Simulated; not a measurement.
Yb (fcc (Cu type)), relaxed with LDA (plane waves, PAW): a = b = c = 4.915 Å, α = β = γ = 90.00°.

Task: The same phase is relaxed and computed with r²SCAN in the same code. What is the cell now?

Result: a = b = c = 5.1959 Å, α = β = γ = 90.00°.

With the 4f shell in the valence, where a lower state may exist: Yb, fcc (Cu type). Relaxed far from the usual cell of the phase: Yb, fcc (Cu type) with LDA. Began spin-polarised and lost the moments: Yb, fcc (Cu type) with LDA; Yb, fcc (Cu type) with r²SCAN. All cells were relaxed under the symmetry of their starts (and spin orders); stability against distortions was not tested throughout. No Hubbard U is applied. Scalar-relativistic: spin–orbit coupling is off unless named, which matters more the heavier the elements.

Potentials: the earlier of the program's two PAW sets. The files were generated under PBE; for other functionals the program regenerates the frozen cores, and for LDA and PBEsol the local potential too.

The program is a plane-wave DFT code.
